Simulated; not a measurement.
La$_{2}$O$_{3}$:
```
CELL_PARAMETERS angstrom
      3.94040     0.00000     0.00000
     -1.97020     3.41249     0.00000
      0.00000     0.00000     6.18755
ATOMIC_POSITIONS crystal
  La 0.66667 0.33333 0.75263
  La 0.33333 0.66667 0.24737
  O  0.66667 0.33333 0.35470
  O  0.33333 0.66667 0.64530
  O  0.00000 0.00000 0.00000
```

Relaxed with PBE.

**Question.** Give charges and volumes of the independent atoms from Bader basins, plane-wave PAW PBE.

**Answer.** 

| atom | Bader charge (e) | Bader volume (Å³) |
|---|---|---|
| La1 | +2.02 | 19.2 |
| O3 | -1.32 | 14.4 |
| O5 | -1.39 | 15.9 |

Space group P-3m1 (La2O3 or Ni2Al3 type). The PBE relaxation kept the symmetry of its start; phonons on a q-mesh show no instability. Scalar-relativistic: spin–orbit coupling is off unless named, which matters more the heavier the elements.

Potentials: the later of the program's two PAW sets.
